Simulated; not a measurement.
Here is the system:

AlN:
```
CELL_PARAMETERS angstrom
      3.11361     0.00000     0.00000
     -1.55680     2.69646     0.00000
      0.00000     0.00000     4.98342
ATOMIC_POSITIONS crystal
  Al 0.66667 0.33333 0.49902
  Al 0.33333 0.66667 0.99902
  N  0.66667 0.33333 0.88098
  N  0.33333 0.66667 0.38098
```

This is the PBEsol-relaxed structure. Tensor components refer to the Cartesian frame of this cell.

Task: All from plane-wave PAW PBEsol, unless another level is named. Give the Hill bulk and shear moduli.

Result: 201 and 119 GPa.

Task: Predict the elastic constants (relaxed ions, GPa).

Result: C11 = 379, C12 = 137, C13 = 107, C33 = 354, C44 = 111.

Task: What about the piezoelectric stress constants (proper, relaxed ions, C/m²)?

Result: e15 = e24 = -0.35, e31 = e32 = -0.64, e33 = 1.61.

Space group P6_3mc (wurtzite). Symmetry was held in the PBEsol relaxation.

Potentials: the earlier of the program's two PAW sets. The files were generated under PBE; for other functionals the program regenerates the frozen cores, and for LDA and PBEsol the local potential too.
